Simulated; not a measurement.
ZrSiS in space group P4/nmm (No. 129; S on 2c, Si on 2a, Zr on 2c) is relaxed with the unnamed program at the PBE level (PAW). What lattice parameters of the conventional cell result?

a = 3.553 Å, c = 8.140 Å.

Give the free coordinates with the occupied sites.

In one choice of origin and axes:

```csv
atom,site,symmetry,x,y,z
S,2c,4mm,0.5000,0.0000,0.3781
Si,2a,-4m2,0.0000,0.0000,0.0000
Zr,2c,4mm,0.0000,0.5000,0.2692
```

Is it a metal or does it have a gap at this level?

No gap at this level.

The workflow started from an entry of the Crystallography Open Database (COD). Whether it is the stable phase at ambient conditions was not checked. The PBE relaxation kept the symmetry of its start; whether a distortion lowers the energy is not shown. No spin polarisation was allowed. Spin–orbit coupling is left out wherever it is not named.

Potentials: the later of the program's two PAW sets.
